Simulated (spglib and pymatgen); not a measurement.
Film: LiNbO2, P6₃/mmc (No. 194), a = b = 2.9218 Å, c = 10.4510 Å, α = β = 90.00°, γ = 120.00°.

Substrate: Pt, Fm-3m (No. 225), a = b = c = 3.9432 Å, α = β = γ = 90.00°; face (111).

Q: How well do low-index faces of LiNbO2 match Pt (111)? Give a small common cell within about 3 % in length and 1 % in angle.

A: This is not unique; one that fits is lattice matching after Zur and McGill, cells up to 250 Å², about 3 % in length and 1 % in angle, strain as put on the film; geometry alone, chemistry at the interface ignored.

| film face | film meshes | substrate meshes | area (Å²) | side 1 (Å) | side 2 (Å) | angle (°) | strain 1 (%) | strain 2 (%) |
|---|---|---|---|---|---|---|---|---|
| (001) | 12 | 13 | 87.5 | 10.05 | 10.05 | 60.0 | -0.7 | -0.7 |
| (100) | none | – | – | – | – | – | – | – |
| (110) | none | – | – | – | – | – | – | – |
| (101) | none | – | – | – | – | – | – | – |

Pt: Structure: Materials Project mp-126, relaxed with DFT.

Structure: Materials Project mp-3924, relaxed with DFT. By spglib and pymatgen, symprec 0.01 Å.
